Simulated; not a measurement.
A short materials screen. An acoustic mirror alternates quarter-wave layers of high and low impedance; the larger the ratio, the fewer layers.

AlN serves as the reference. Each row is paired with the reference. Frequency 3.5 GHz, 2 pairs, polycrystalline averages.

Where the numbers come from: density: PBE, relaxed cell; longitudinal speed: PBE, elastic tensor, Hill average.

Runs started from generated or typed cells of the structure named: AlN; MgS. Spin–orbit coupling is left out unless named.

| crystal | density (g/cm³) | v_l (km/s) |
|---|---|---|
| AlN (wurtzite), reference | 3.20 | 10.52 |
| CuI (zinc blende) | 5.63 | 3.24 |
| ZrN (rock salt) | 7.21 | 7.90 |
| SrO (rock salt) | 4.91 | 5.68 |
| PbSe (rock salt) | 7.91 | 3.24 |
| RbCl (rock salt) | 2.67 | 3.02 |
| MgS (rock salt) | 2.62 | 7.39 |
| PbS (rock salt) | 7.33 | 3.57 |
| TiN (rock salt) | 5.37 | 9.90 |
| BaO (rock salt) | 5.88 | 4.44 |
| CuCl (zinc blende) | 4.12 | 3.92 |
| NaI (rock salt) | 3.58 | 2.71 |
| AgI (zinc blende) | 5.36 | 2.53 |

Definitions used: Z = ρ v_l; layer = v_l/4f; ratio = larger Z over smaller Z; isolation ≈ 20 × 2 × log₁₀(ratio), up to a constant set by the substrate.

### Question
Work out impedance, quarter wave, impedance ratio and isolation for AgI.

### Answer

Z = 5.36 × 2.53 = 13.56 MRayl; quarter wave: 2.53 km/s/(4 × 3.5 GHz) = 181 nm; impedance ratio: larger of 13.56/33.66 and its inverse = 2.482; isolation: 20 × 2 × log₁₀(2.482) = 16 dB.

### Question
Rank all rows by impedance ratio, highest first.

### Answer
The same steps for every row:

| crystal | impedance (MRayl) | quarter wave (nm) | impedance ratio | isolation (dB) |
|---|---|---|---|---|
| AlN (wurtzite), reference | 33.66 | 751 | 1.000 | 0 |
| CuI (zinc blende) | 18.24 | 231 | 1.845 | 11 |
| ZrN (rock salt) | 56.96 | 564 | 1.692 | 9 |
| SrO (rock salt) | 27.89 | 406 | 1.207 | 3 |
| PbSe (rock salt) | 25.63 | 231 | 1.313 | 5 |
| RbCl (rock salt) | 8.06 | 216 | 4.176 | 25 |
| MgS (rock salt) | 19.36 | 528 | 1.739 | 10 |
| PbS (rock salt) | 26.17 | 255 | 1.286 | 4 |
| TiN (rock salt) | 53.16 | 707 | 1.579 | 8 |
| BaO (rock salt) | 26.11 | 317 | 1.289 | 4 |
| CuCl (zinc blende) | 16.15 | 280 | 2.084 | 13 |
| NaI (rock salt) | 9.70 | 194 | 3.470 | 22 |
| AgI (zinc blende) | 13.56 | 181 | 2.482 | 16 |

In order of impedance ratio, highest first: RbCl (4.176 ± 0.27), NaI (3.470 ± 0.22), AgI (2.482 ± 0.16), CuCl (2.084 ± 0.13), CuI (1.845 ± 0.12) ≈ MgS (1.739 ± 0.11) ≈ ZrN (1.692 ± 0.11) ≈ TiN (1.579 ± 0.10), PbSe (1.313 ± 0.084) ≈ BaO (1.289 ± 0.083) ≈ PbS (1.286 ± 0.082) ≈ SrO (1.207 ± 0.077). The ± follows from allowances picked for this note (density 4 %, longitudinal speed 5 %), carried to first order and added in quadrature, each row's own inputs moving alone; ≈ joins neighbours closer than their two ± added in quadrature.

Sputtered films are textured or amorphous and softer than these crystals; shear waves need a mirror of their own. Where several phases of a formula are at hand, those over 0.1 eV/atom above the lowest were not drawn (by r²SCAN where it compared them, else by the largest value; a layered or molecular lowest phase counts only with a dispersion term); other phases could lie lower still. Rows are a sample by related chemistry or structure, familiar materials first, kept where one row at least reaches a ratio of 2.5. Limits of the draw: impedance over 8 MRayl; for moduli and speeds, an anisotropy index under 2.5, no layered crystals; no unfamiliar magnets, and cubic perovskites only if shown or known to be stable. As a rule kept out of such tables: 4f compounds, open-shell compounds run without a Hubbard term, cells found unstable in the tests at hand, cells close to a higher symmetry, and runs set to a pressure or over 12 % in volume from the crystal's fullest run.
